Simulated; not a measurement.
Data:

As2Pt:
```xyz
12
Lattice="5.9796 0.0000 0.0000 0.0000 5.9796 0.0000 0.0000 0.0000 5.9796" Properties=species:S:1:pos:R:3 pbc="T T T"
Pt     0.0000     0.0000     0.0000
Pt     2.9898     0.0000     2.9898
Pt     2.9898     2.9898     0.0000
Pt     0.0000     2.9898     2.9898
As     2.2951     2.2951     2.2951
As     0.6947     3.6845     5.2849
As     5.2849     0.6947     3.6845
As     3.6845     5.2849     0.6947
As     3.6845     3.6845     3.6845
As     5.2849     2.2951     0.6947
As     0.6947     5.2849     2.2951
As     2.2951     0.6947     5.2849
```

This is the HSE06-relaxed structure. x, y and z are the axes in which the lattice vectors are written.

**Question.** All from plane-wave PAW HSE06, unless another level is named. Predict the smallest direct gap on the standard path.

**Answer.** 1.50 eV.

**Question.** Predict the band gap.

**Answer.** 0.69 eV (indirect).

**Question.** Give the gap with spin–orbit coupling.

**Answer.** 0.72 eV (at the special points and the edges found without it).

**Question.** And the conduction-band minimum?

**Answer.** at R.

**Question.** Give the valence-band maximum.

**Answer.** off the standard path, at k = (0.000, 0.357, 0.378) in fractions of the reciprocal vectors.

Space group Pa-3. Symmetry was held in the HSE06 relaxation. No spin polarisation was allowed. The hybrid was solved on a coarse mesh, the path and, where they were found, the r²SCAN edge points; its band edges are the extreme levels among these. Spin–orbit coupling is left out wherever it is not named.

Potentials: the later of the program's two PAW sets.
